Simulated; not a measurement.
Input and steps of a relaxation of cell and atoms on ZnGeAs2 as one 8-atom ordering (P3m1) on the wurtzite lattice (a plane-wave code, PBEsol). The starting cell was estimated from covalent radii.

```yaml
crystal:
  lattice:
    - [3.8677443039, 0.0, 0.0]
    - [-1.9338721519, 3.3495648225, 0.0]
    - [0.0, 0.0, 12.6320528964]
  atoms:
    - { symbol: Zn, position: [0.3333333333, 0.6666666667, 0.0] }
    - { symbol: Ge, position: [0.3333333333, 0.6666666667, 0.5] }
    - { symbol: Zn, position: [0.6666666667, 0.3333333333, 0.25] }
    - { symbol: Ge, position: [0.6666666667, 0.3333333333, 0.75] }
    - { symbol: As, position: [0.3333333333, 0.6666666667, 0.1875] }
    - { symbol: As, position: [0.3333333333, 0.6666666667, 0.6875] }
    - { symbol: As, position: [0.6666666667, 0.3333333333, 0.4375] }
    - { symbol: As, position: [0.6666666667, 0.3333333333, 0.9375] }
kpoints:
  mp_grid: { grid: [6, 6, 2] }
hamiltonian:
  xc: pbesol
scf:
  occupations: { method: fermi_dirac, width: 0.03 }
relax:
  f_tol: 0.01
  cell: {}
  max_steps: 120
output:
  write_density: true
  write_potential: true
  elf: true
  volumetric_format: npy
```

The trajectory has 8 recorded frames, each with positions in Å and forces in eV/Å. Some frames, the last among them, repeat a geometry solved again on a basis re-selected at its cell; pressure is positive in compression.

Step 1: energy 0.0 meV/atom from step 1, largest force component 1.047 eV/Å, pressure +8.69 GPa
```xyz
8
Lattice="3.8677 0.0000 0.0000 -1.9339 3.3496 0.0000 0.0000 0.0000 12.6321" Properties=species:S:1:pos:R:3:forces:R:3 pbc="T T T"
Zn    0.0000    2.2330    0.0000    0.0000    0.0000    0.0075
Ge    0.0000    2.2330    6.3160    0.0000    0.0000    0.4793
Zn    1.9339    1.1165    3.1580    0.0000    0.0000   -0.6165
Ge    1.9339    1.1165    9.4740    0.0000    0.0000    1.0465
As    0.0000    2.2330    2.3685    0.0000    0.0000   -0.0986
As    0.0000    2.2330    8.6845    0.0000    0.0000   -0.5194
As    1.9339    1.1165    5.5265    0.0000    0.0000   -0.3805
As    1.9339    1.1165   11.8425    0.0000    0.0000    0.0817
```

Step 2: energy -71.5 meV/atom from step 1, largest force component 0.481 eV/Å, pressure +1.91 GPa
```xyz
8
Lattice="3.9716 0.0000 0.0000 -1.9858 3.4395 0.0000 0.0000 0.0000 12.9481" Properties=species:S:1:pos:R:3:forces:R:3 pbc="T T T"
Zn    0.0000    2.2930    0.0031    0.0000    0.0000   -0.1737
Ge    0.0000    2.2930    6.4822    0.0000    0.0000    0.1339
Zn    1.9858    1.1465    3.1243    0.0000    0.0000   -0.4809
Ge    1.9858    1.1465    9.8368    0.0000    0.0000    0.4129
As    0.0000    2.2930    2.3846    0.0000    0.0000    0.2967
As    0.0000    2.2930    8.9227    0.0000    0.0000   -0.2341
As    1.9858    1.1465    5.5754    0.0000    0.0000    0.0181
As    1.9858    1.1465   12.2263    0.0000    0.0000    0.0272
```

Task: How does the relaxation go on, and where does it end?

Result:
Step 3: energy -80.7 meV/atom from step 1, largest force component 0.301 eV/Å, pressure +0.19 GPa
```xyz
8
Lattice="3.9905 0.0000 0.0000 -1.9952 3.4559 0.0000 0.0000 0.0000 13.1665" Properties=species:S:1:pos:R:3:forces:R:3 pbc="T T T"
Zn    0.0000    2.3039    0.0162    0.0000    0.0000   -0.1199
Ge    0.0000    2.3039    6.5937    0.0000    0.0000   -0.1070
Zn    1.9952    1.1520    3.1055    0.0000    0.0000   -0.3007
Ge    1.9952    1.1520   10.0853    0.0000    0.0000   -0.0745
As    0.0000    2.3039    2.4199    0.0000    0.0000    0.2365
As    0.0000    2.3039    9.0638    0.0000    0.0000    0.1339
As    1.9952    1.1520    5.6133    0.0000    0.0000    0.1781
As    1.9952    1.1520   12.4767    0.0000    0.0000    0.0535
```

Step 4 (rejected): energy -80.5 meV/atom from step 1, largest force component 0.330 eV/Å, pressure -0.06 GPa
```xyz
8
Lattice="4.0157 0.0000 0.0000 -2.0079 3.4777 0.0000 0.0000 0.0000 13.0873" Properties=species:S:1:pos:R:3:forces:R:3 pbc="T T T"
Zn    0.0000    2.3185   -0.0520    0.0000    0.0000    0.3300
Ge    0.0000    2.3185    6.5700    0.0000    0.0000    0.0918
Zn    2.0079    1.1592    2.9673    0.0000    0.0000    0.1208
Ge    2.0079    1.1592   10.0438    0.0000    0.0000   -0.0380
As    0.0000    2.3185    2.4336    0.0000    0.0000   -0.1714
As    0.0000    2.3185    9.0562    0.0000    0.0000   -0.0506
As    2.0079    1.1592    5.6153    0.0000    0.0000   -0.1853
As    2.0079    1.1592   12.4431    0.0000    0.0000   -0.0974
```

Step 5: energy -82.6 meV/atom from step 1, largest force component 0.056 eV/Å, pressure -0.02 GPa
```xyz
8
Lattice="3.9992 0.0000 0.0000 -1.9996 3.4634 0.0000 0.0000 0.0000 13.1660" Properties=species:S:1:pos:R:3:forces:R:3 pbc="T T T"
Zn    0.0000    2.3089    0.0091    0.0000    0.0000    0.0309
Ge    0.0000    2.3089    6.5967    0.0000    0.0000   -0.0043
Zn    1.9996    1.1545    3.0461    0.0000    0.0000   -0.0555
Ge    1.9996    1.1545   10.0856    0.0000    0.0000    0.0087
As    0.0000    2.3089    2.4472    0.0000    0.0000   -0.0131
As    0.0000    2.3089    9.0791    0.0000    0.0000    0.0258
As    1.9996    1.1545    5.6235    0.0000    0.0000   -0.0027
As    1.9996    1.1545   12.4853    0.0000    0.0000    0.0103
```

Step 6: energy -82.7 meV/atom from step 1, largest force component 0.011 eV/Å, pressure -0.02 GPa
```xyz
8
Lattice="4.0017 0.0000 0.0000 -2.0008 3.4655 0.0000 0.0000 0.0000 13.1559" Properties=species:S:1:pos:R:3:forces:R:3 pbc="T T T"
Zn    0.0000    2.3104    0.0119    0.0000    0.0000    0.0111
Ge    0.0000    2.3104    6.5925    0.0000    0.0000   -0.0039
Zn    2.0008    1.1552    3.0245    0.0000    0.0000   -0.0068
Ge    2.0008    1.1552   10.0836    0.0000    0.0000   -0.0035
As    0.0000    2.3104    2.4456    0.0000    0.0000   -0.0028
As    0.0000    2.3104    9.0799    0.0000    0.0000   -0.0077
As    2.0008    1.1552    5.6148    0.0000    0.0000    0.0021
As    2.0008    1.1552   12.4817    0.0000    0.0000    0.0115
```

Step 7: energy -82.7 meV/atom from step 1, largest force component 0.006 eV/Å, pressure 0.00 GPa
```xyz
8
Lattice="4.0020 0.0000 0.0000 -2.0010 3.4659 0.0000 0.0000 0.0000 13.1489" Properties=species:S:1:pos:R:3:forces:R:3 pbc="T T T"
Zn    0.0000    2.3106    0.0145    0.0000    0.0000   -0.0001
Ge    0.0000    2.3106    6.5869    0.0000    0.0000    0.0007
Zn    2.0010    1.1553    3.0205    0.0000    0.0000    0.0014
Ge    2.0010    1.1553   10.0779    0.0000    0.0000    0.0017
As    0.0000    2.3106    2.4463    0.0000    0.0000    0.0006
As    0.0000    2.3106    9.0732    0.0000    0.0000    0.0060
As    2.0010    1.1553    5.6113    0.0000    0.0000   -0.0064
As    2.0010    1.1553   12.4778    0.0000    0.0000   -0.0037
```

Step 8: energy -83.5 meV/atom from step 1, largest force component 0.007 eV/Å, pressure +0.03 GPa
```xyz
8
Lattice="4.0020 0.0000 0.0000 -2.0010 3.4659 0.0000 0.0000 0.0000 13.1489" Properties=species:S:1:pos:R:3:forces:R:3 pbc="T T T"
Zn    0.0000    2.3106    0.0145    0.0000    0.0000    0.0006
Ge    0.0000    2.3106    6.5869    0.0000    0.0000    0.0008
Zn    2.0010    1.1553    3.0205    0.0000    0.0000    0.0005
Ge    2.0010    1.1553   10.0779    0.0000    0.0000    0.0023
As    0.0000    2.3106    2.4463    0.0000    0.0000   -0.0002
As    0.0000    2.3106    9.0732    0.0000    0.0000    0.0060
As    2.0010    1.1553    5.6113    0.0000    0.0000   -0.0068
As    2.0010    1.1553   12.4778    0.0000    0.0000   -0.0033
```

In 7 steps the volume changed by +11.4 %; between the first SCF and the last, each on a basis chosen for its cell, the energy fell by 83.5 meV an atom. Final cell: it is trigonal, P3m1 (No. 156); a = 4.002 Å, c = 13.149 Å in the conventional setting, 22.80 Å³ an atom. Zn has 4 As at 2.41–2.43 Å; Ge has 4 As at 2.49–2.51 Å; Zn has 4 As at 2.38–2.59 Å; Ge has 4 As at 2.40–2.52 Å; As has 4 Zn at 2.38–2.43 Å; As has 4 Ge at 2.49–2.52 Å; As has 3 Ge at 2.51 Å and 1 Zn at 2.59 Å; As has 1 Ge at 2.40 Å and 3 Zn at 2.41 Å.

Run as `dft run input.yaml --threads 4 --pin off --max-ram 4608MiB --backend cpu --events-out ev --progress --plain --runs-dir out`. It took 36 s on 4 threads of Arm Neoverse V1, with other jobs on the host; peak host memory 0.68 GiB.

These are computed values for a spin-unpolarised cell that may be hypothetical; none is a measurement.
